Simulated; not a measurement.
ZnCu2SnS4 in space group I-4 (No. 82; Pearson symbol tI16) under volume change, DFT-HSE06 with PAW potentials, shape and atoms relaxed at each volume.

```csv
V (Å³/atom),E − E(relaxed) (meV/atom),P (GPa),gap on the k-mesh (eV)
18.394,43.5,8.39,1.67
19.001,18.1,5.09,1.58
19.607,4.3,2.32,1.51
20.214,0.0,0.01,1.44
20.820,3.8,-1.94,1.37
21.427,14.2,-3.55,1.31
22.033,30.3,-4.90,1.25
```

Problem. What does a third-order Birch–Murnaghan fit give for V₀, B₀ and B′?

Solution. V₀ = 20.22 Å³/atom, B₀ = 70.4 GPa, B′ = 4.9.

Problem. How does the gap respond to pressure near equilibrium?

Solution. dE_g/d ln V ≈ -2.3 eV, so dE_g/dP = −(dE_g/d ln V)/B₀ ≈ 32 meV/GPa (for the gap sampled on this mesh).

Symmetry was held in the HSE06 relaxation. The run is not spin-polarised. Scalar-relativistic: spin–orbit coupling is off unless named, which matters more the heavier the elements.

Potentials: the later of the program's two PAW sets.
